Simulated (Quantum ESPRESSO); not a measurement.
## Electric field gradients in HfPbO3 (changed cell)

```
HfPbO3
1.0
    4.13470     0.00000     0.00000
    0.00000     4.13470     0.00000
    0.00000     0.00000     4.19703
Hf Pb O
1 1 3
Direct
  0.50000   0.50000   0.50000
  0.00000   0.00000   0.00000
  0.00000   0.50000   0.50000
  0.50000   0.00000   0.50000
  0.50000   0.50000   0.00000
```
The cell was made here from a computed Materials Project entry: strained by +1 % along the cube axis and by -0.5 % across it, atoms relaxed (PBE without dispersion, pw.x of a modified build of Quantum ESPRESSO, symmetry kept). The parent is HfPbO3 in Pm-3m; whether this form has been observed was not checked. Stability against distortions was not tested. The run has no spin polarisation.

Computed: field gradients by a PBE PAW density (pw.x of Quantum ESPRESSO, JTH datasets) with the all-electron reconstruction of Petrilli and co-workers, 22.5 Ha, k-mesh 6×6×6 through Γ.

```
site             site symmetry  Vzz (10²¹ V/m²)   η_Q  ∣C_Q∣ (MHz)
---------------  -------------  ---------------  ----  -----------
Hf (atom 1)              4/mmm             7.37  0.00  601 (¹⁷⁷Hf)
Pb (atom 2)              4/mmm             0.90  0.00            –
O1 (atoms 3, 4)            mmm            -2.52  0.19   1.56 (¹⁷O)
O2 (atom 5)              4/mmm            -1.98  0.00   1.22 (¹⁷O)
```

Quadrupole moments taken as inputs (sizes, barn, from the tables of PySCF and pymatgen): ¹⁷⁷Hf 3.37, ¹⁷O 0.0256.

Principal values are ordered |Vxx| ≤ |Vyy| ≤ |Vzz|, η = (Vxx − Vyy)/Vzz, and C_Q = eQVzz/h is given by its size. Cores are frozen. Against all-electron runs on small test molecules, this scheme's |Vzz| missed by −2 to +6 % on O. Hf, Pb had no test against all-electron runs. Spin–orbit coupling is left out, a limit on Hf, Pb. Static lattice: thermal averaging is not included.
